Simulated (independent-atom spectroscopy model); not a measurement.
## Angle-resolved photoemission from 0.68 nm Be on Si

Model calculation of the angle-resolved photoelectron peak ratio of a uniform film on a substrate, with effective attenuation lengths from TPP-2M inelastic mean free paths (nominal band gaps) corrected for elastic scattering by the single-scattering albedo, Dirac-Hartree-Slater cross sections, magic-angle geometry in the dipole approximation. Angles are from the surface normal. Film Be (1.71 g/cm³) on Si (2.33 g/cm³), photon energy 1253.6 eV, peaks Be 1s (film) and Si 2s (substrate).

Attenuation lengths: 2.66 nm for the film peak in the film, 2.59 nm for the substrate peak in the film and 2.33 nm in the substrate.

The ratio is R = R∞·[1 − exp(−d/(L_f cos θ))]/exp(−d/(L_s cos θ)), with L_f and L_s the first two lengths and R∞ = 0.6054 the ratio of the bulk signals, which holds the third.

```
emission angle (°)  film/substrate ratio
                 0                 0.177
                10                 0.180
                20                 0.190
                30                 0.209
                40                 0.242
                45                 0.266
                50                 0.298
                55                 0.344
```
